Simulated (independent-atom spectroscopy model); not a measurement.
Calculated thin-foil intensities (RBEB ionisation, xraylib yields and rates) for an ideal detector. Only a fixed set of main lines is modelled (Kα, Kβ; from Sc Lℓ, Lη, Lα, Lβ1-4,6,15, Lγ1-3; from Gd Mα and Mβ, which are rough), and Siegbahn partners within 80 eV are merged at their weighted mean. Lines under 0.5 % are left out. Conditions: 100 keV beam, spectrum up to 40 keV.

Q: Every element of the compound shows at least one peak. Which elements are present, and in what ratio?

```
energy (keV)  relative intensity
       0.743                0.71
       0.851                 9.6
       0.868                 2.6
       0.940                0.51
       0.957                 5.2
       0.984                 2.1
       1.098               100.0
       1.125                45.5
       1.193                 5.6
       4.121                0.69
       4.649                17.8
       5.042                 7.8
       5.062                 1.2
       5.143                 1.8
       5.384                 2.9
       5.792                 1.3
       6.069                0.71
       7.472                 9.0
       8.265                 1.2
       9.243                78.8
      10.263                11.1
      33.034                0.75
      33.442                 1.4
```

In this model the signal per atom, relative to the largest, is 0.957 for the peak at 0.851, 1.00 for the peak at 1.098, 0.890 for the peak at 4.649.

A: La₂Ga₁₀Ni. Assignments: 0.743 Ni Lℓ, 0.851 Ni Lα1,2, 0.868 Ni Lβ1, 0.940 Ni Lβ3,4, 0.957 Ga Lℓ, 0.984 Ga Lη, 1.098 Ga Lα1,2, 1.125 Ga Lβ1, 1.193 Ga Lβ3,4, 4.121 La Lℓ, 4.649 La Lα1,2, 5.042 La Lβ1, 5.062 La Lβ4, 5.143 La Lβ3, 5.384 La Lβ2,15, 5.792 La Lγ1, 6.069 La Lγ2,3, 7.472 Ni Kα1,2, 8.265 Ni Kβ1,3, 9.243 Ga Kα1,2, 10.263 Ga Kβ1,3, 33.034 La Kα2, 33.442 La Kα1. Intensity over signal per atom gives Ni 9.6/0.957 ≈ 10, Ga 100.0/1.00 ≈ 100, La 17.8/0.890 ≈ 20, in the ratio 1 : 10 : 2.
